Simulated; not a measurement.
K₂Te:
Space group Fm-3m (No. 225); a = 8.0922 Å, b = 8.0922 Å, c = 8.0922 Å, α = 90.00°, β = 90.00°, γ = 90.00°

| atom | site | symmetry | x | y | z |
|---|---|---|---|---|---|
| K | 8c | -43m | 0.2500 | 0.2500 | 0.2500 |
| Te | 4a | m-3m | 0.0000 | 0.0000 | 0.0000 |
(The calculation used a cell of 3 atoms; values per cell refer to that cell.)

This is the PBEsol-relaxed structure.

Task: All from PBEsol in a plane-wave PAW code, unless another level is named. Predict the electronic dielectric constant ε∞ (DFPT).

Result: 3.54.

Task: Next, the Bader charges?

Result: K +0.74, Te -1.49 e.

Task: Next, the Born charges (a third of the trace)?

Result: K +0.95, Te -1.91 e.

The first step of the workflow began from a Materials Project structure, measured or hypothetical; the Crystallography Open Database files this formula in space group No. 225, but the cells were not matched. Whether it is the stable phase at ambient conditions was not checked. The PBEsol relaxation kept the symmetry of its start; its stability against distortions is not shown here. Scalar-relativistic: spin–orbit coupling is off unless named, which matters more the heavier the elements.

Potentials: the later of the program's two PAW sets.
